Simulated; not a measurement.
BeO (P6_3mc), relaxed and computed with several functionals (plane waves, PAW).

```tsv
functional	a (Å)	c (Å)	V (Å³/atom)	gap (eV)	B₀ by P(V) fit (GPa)
HSE06	2.682	8.734	6.80	9.61	228
LDA	(withheld)	(withheld)	(withheld)	(withheld)	(withheld)
PBE	2.709	8.823	7.01	7.42	209
```

Task: Some entries are withheld; supply them.

Result: 
- LDA, a (Å): 2.661
- LDA, c (Å): 8.670
- LDA, V (Å³/atom): 6.65
- LDA, gap (eV): 7.68
- LDA, B₀ by P(V) fit (GPa): 232

Not the usual ambient phase: BeO, P6_3mc (Be on 2a, Be on 2b, O on 2a, O on 2b). All cells were relaxed under the symmetry of their starts (and spin orders); stability against distortions was not tested throughout.

Potentials: the later of the program's two PAW sets.

The program is a plane-wave DFT code.
